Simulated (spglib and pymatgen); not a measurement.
Space group P-3m1 (No. 164); a = b = 4.2862 Å, c = 29.1070 Å, α = β = 90.00°, γ = 120.00°

```
atom  site  symmetry       x       y       z
----  ----  --------  ------  ------  ------
Cd      1a      -3m.  0.0000  0.0000  0.0000
Cd      2d       3m.  0.3333  0.6667  0.2500
Cd      1b      -3m.  0.0000  0.0000  0.5000
I       2c       3m.  0.0000  0.0000  0.3092
I       2d       3m.  0.6667  0.3333  0.4411
I       2d       3m.  0.6667  0.3333  0.1909
I       2d       3m.  0.3333  0.6667  0.0589
```

Q: Describe the stacking of atomic layers parallel to (012) and the surface mesh of an ideal cut.

A: Surface mesh 4.286 Å × 30.039 Å, angle 90.0°, area 128.75 Å². The stacking repeats (up to a lateral shift) every 3.597 Å. Layers (atoms within 0.1 Å grouped), per mesh:

```
layer  height (Å)  atoms  gap to next (Å)
-----  ----------  -----  ---------------
1            0.00      I             0.35
2            0.35      I             0.25
3            0.60     I2             0.18
4            0.77     Cd             0.60
5            1.37    Cd2             0.60
6            1.97     Cd             0.18
7            2.15     I2             0.25
8            2.40      I             0.35
9            2.75      I             0.85
```

Structure: Materials Project mp-567336, relaxed with DFT. Analysis: spglib and pymatgen, 0.01 Å.
